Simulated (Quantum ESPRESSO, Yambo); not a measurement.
## GeS2 monolayer: DFT and GW levels

```xyz
3
Lattice="3.4602 0.0000 0.0000 0.0000 3.4602 0.0000 0.0000 0.0000 15.8000" Properties=species:S:1:pos:R:3 pbc="T T T"
S      0.0000     1.7301    -1.4196
S      1.7301     0.0000     1.4196
Ge     0.0000     0.0000     0.0000
```

The layer was cut from Materials Project entry mp-1071032 and relaxed with PBEsol in a cell 15.8 Å high, with the Coulomb interaction truncated along z.

Starting point: norm-conserving PBE (stringent potentials; Quantum ESPRESSO, 124 Ry, no spin-orbit coupling). G0W0 in Yambo: 6×6×1 Γ-centred k mesh, bands 5 to 178 and a 8 Ry block in the screening, 178 bands in G with the Bruneval-Gonze terminator, plasmon pole fitted at 27.2 eV, slab-truncated Coulomb interaction, stochastic integration of W near q = 0.

```yaml
PBE gap along the band path: 1.49 eV
PBE gap between the mesh's edge points (X → Γ): 1.49 eV
G0W0 gap between the same points: 3.73 eV
PBE smallest direct gap on the mesh (at X): 1.71 eV
G0W0 direct gap at that point: 4.00 eV
```

```csv
k point,band,E PBE (eV),E QP (eV),shift (eV),Z
Γ,VB,-0.43,-1.65,-1.22,0.77
Γ,CB,1.49,2.49,1.00,0.80
X,VB,0.00,-1.24,-1.24,0.77
X,CB,1.71,2.76,1.05,0.80
M,VB,-1.86,-3.25,-1.40,0.76
M,CB,1.91,3.01,1.09,0.79
```

Energies count from the PBE valence-band maximum.

Nearest settings tried, and what they do to the gap: 97 bands in G: +5 meV; 97 bands in W, 97 bands in G: +19 meV; 5 Ry block (265 vectors against 467): -95 meV. Not varied: mesh, cell height. So the settings aren't converged at that level.

Spin-orbit splittings are left out.

This is a model layer cut from the bulk structure; whether it is stable on its own was not checked.
